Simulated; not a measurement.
GdN (rock salt, Fm-3m), DFT-PBEsol with PAW potentials, all energies at zero smearing, with the estimated change up to a 700 eV cutoff added, with one set of potentials and settings (totals compare only within such a set). Cell of 2 atoms (1 Gd, 1 N): -9609.877 eV.

```
element                                reference phase  E (eV/atom)
-------  ---------------------------------------------  -----------
Gd       P6_3/mmc, 2 atoms in the cell, spin-polarised   -9227.9850
N                           P2_13, 8 atoms in the cell    -378.4882
```

Formation energy per atom, worked out: (-9609.877 − 1×(-9227.9850) − 1×(-378.4882))/2 = -1.702 eV/atom (-164 kJ per mol of atoms), at 0 K, without zero-point energy or fitted corrections.

The PBEsol relaxation kept the symmetry of its start. The final state is ferromagnetic, chosen from 3 collinear starts compared on coarse meshes (ties went to the first, and starts can fall back to one state), not a proven ground state. Caveat: open 4f shells can settle in a state that is not the lowest. No Hubbard U is applied. The references are the lowest solids computed at this level, not always the standard phases (solids in place of the gases). The Gd reference is antiferromagnetic here, whereas real Gd orders ferromagnetically. Spin–orbit coupling is left out wherever it is not named.

Potentials: the later of the program's two PAW sets.
